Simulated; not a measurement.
Y5Tl3, one structure, two calculations

Cell: a computed structure from the Materials Project (it need not be an observed phase), taken as it stands.

```cif
data_Y5Tl3
_symmetry_space_group_name_H-M 'P6_3/mcm'
_symmetry_Int_Tables_number 193
_cell_length_a 8.9998
_cell_length_b 8.9998
_cell_length_c 6.6962
_cell_angle_alpha 90.000
_cell_angle_beta 90.000
_cell_angle_gamma 120.000
loop_
_atom_site_label
_atom_site_type_symbol
_atom_site_symmetry_multiplicity
_atom_site_Wyckoff_symbol
_atom_site_fract_x
_atom_site_fract_y
_atom_site_fract_z
Y1 Y 4 d 0.6667 0.3333 0.0000
Y5 Y 6 g 0.7616 0.7616 0.7500
Tl Tl 6 g 0.4015 0.4015 0.7500
```

One atom of each set is listed.

First run. Level of theory: DFT, PBE, plane waves and PAW, scalar-relativistic, 420 eV cutoff, Γ-centred 4×4×5 k-points, Fermi–Dirac smearing 0.05 eV.

```json
{"site": "Y1", "V_zz (10²¹ V/m²)": "-2.89", "η": "0.00"}
{"site": "Y5", "V_zz (10²¹ V/m²)": "-5.57", "η": "0.23"}
{"site": "Tl", "V_zz (10²¹ V/m²)": "34.1", "η": "0.16"}
```

Second run. The same atoms and settings, except that the cutoff is 550 eV and the mesh is 5×5×5.

Task: Given the first result, estimate the second.

Result: 

| site | V_zz | η | change of V_zz |
| --- | --- | --- | --- |
| Y1 | -2.88 | 0.00 | +0.01 |
| Y5 | -5.59 | 0.24 | -0.02 |
| Tl | 34.5 | 0.16 | +0.38 |

The largest change of V_zz is on Tl, from 34.1 to 34.5. In per cent, |V_zz| changes by 0 on Y, +1 on Tl (all sites that start above 2).

Spin–orbit coupling is left out, which by the program's warning shifts gradients at and beside heavy atoms such as Tl by some per cent, and by up to a factor of two.

Cost: of two timed runs behind this (inputs of 16 atoms), the shorter took 47 s of wall time and the longer 91 s, on one thread of Arm Neoverse V2. Launch command: `dft run input.yaml --threads 1 --pin off --max-ram 3072MiB --backend cpu --events-out ev --progress --plain --runs-dir out`. The hosts were shared with other jobs. The program was a development build.
